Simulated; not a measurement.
# What DFT gives for YGaAu

```
CELL_PARAMETERS angstrom
2.20682 3.82233 0.00000
-2.20682 3.82233 0.00000
0.00000 0.00000 7.20451
ATOMIC_POSITIONS crystal
Y 0.00000 0.00000 0.02326
Y 0.00000 0.00000 0.52326
Ga 0.66670 0.66660 0.80140
Ga 0.33340 0.33330 0.30140
Au 0.66670 0.66660 0.22000
Au 0.33340 0.33330 0.72000
```

The numbers come from plane-wave PAW DFT: PBE, no spin polarisation, 420 eV, 9×9×5 Γ-centred k points, fermi-dirac occupations (width 0.1 eV). Nothing was relaxed.

(1) Is it stable against the elements?

(2) Metal or insulator?

(3) What does the stress say?

(4) What do density and ELF say about some of the short contacts?

Origin: a known structure type with other elements, at an estimated volume, so it need not be a known compound.

## Answers

(1) -0.77 eV an atom against the elements' usual phases (free molecules for gases, crystals otherwise, with no correction for O₂ or N₂), so it is bound against them; other compounds may still compete. Relaxing would lower it.

(2) It is a metal, with about 4.7 states/eV a cell as the mean within 0.25 eV of the Fermi level, mostly Y d (45 %) and Ga p (40 %).

(3) The pressure is 6.1 GPa (compression positive), so with the atoms held at these fractions the cell would first expand. The principal stresses 3.7, 7.3, 7.3 GPa differ, so its shape would change too.

(4) Ga–Au at 2.61 Å: least valence density 0.38 e/Å³ and ELF 0.37 there. Y–Au at 2.92 Å: least valence density 0.25 e/Å³ and ELF 0.17 there. Y–Ga at 3.01 Å: least valence density 0.16 e/Å³ and ELF 0.13 there. Both are smooth PAW fields, read partly inside the augmentation spheres.

Timing: the run behind this (6 atoms in its input) needed 83 s on one thread (processor not recorded). The program was a development build.
